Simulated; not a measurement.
**ZrGa3: stiffness from a series of strains**

```
CELL_PARAMETERS angstrom
-1.98550 1.98550 4.36450
1.98550 -1.98550 4.36450
1.98550 1.98550 -4.36450
ATOMIC_POSITIONS crystal
Zr 0.00000 0.00000 0.00000
Ga 0.50000 0.50000 0.00000
Ga 0.75000 0.25000 0.50000
Ga 0.25000 0.75000 0.50000
```

Atom numbers follow the list: Zr1, Ga2, Ga3, Ga4.

The cell comes from COD entry 1523054, which wasn't checked; take it as a given geometry. It is an old determination, and later ones may differ.

Spin polarisation is left out, and whether a magnetic state lies lower isn't shown here.

These are results of an electronic-structure code, DFT, LDA, all-electron LAPW, scalar-relativistic, not measurements.

Sampling and basis: a Γ-centred 12×12×12 k mesh, Fermi–Dirac smearing of 0.03 eV, basis error target 1 meV/atom, no spin polarisation.

The strain is applied along the Cartesian axes of the cell as listed (the other components stay zero). Fractional coordinates are held (clamped ions).

σ is the change of stress from the unstrained cell, whose pressure is -5.34 GPa (positive in compression); in σ tension is positive, so slopes are stress–strain coefficients at that pressure. In a metal the k mesh adds noise.

Only quantities that a quadratic follows smoothly over the whole series are listed; rougher ones are left out.

```csv
εxx = εyy,σzz (GPa),σxx (GPa)
-0.0200,-2.47,-4.93
-0.0100,-1.19,-2.30
0.0000,0.00,0.00
0.0200,2.21,3.62
```

(1) Fit the series and read off the stiffness at zero strain.

(2) One run, at εxx = εyy = 0.0100, is withheld. Predict its row.

Results:

(1) Least-squares fits y = p0 + p1 x + p2 x² to the rows give σzz (GPa): p1 = 117, p2 = -340; σxx (GPa): p1 = 214, p2 = -1600. So C13 + C23 = 117 GPa and C11 + C12 = 214 GPa, for these axes.

(2) The fits give 1.14, 1.97; the run gave 1.15, 1.93.

Cost: 5 timed runs behind this (inputs of 4 atoms) took 77 s to 3.1 min of wall time each (median 80 s), on one thread of Arm Neoverse V2 or Intel Xeon 6975P-C (Granite Rapids). Launch command: `dft run input.yaml --threads 1 --pin off --max-ram 4096MiB --backend cpu --events-out ev --progress --plain --runs-dir out`. The hosts were shared, and the program was a development build.
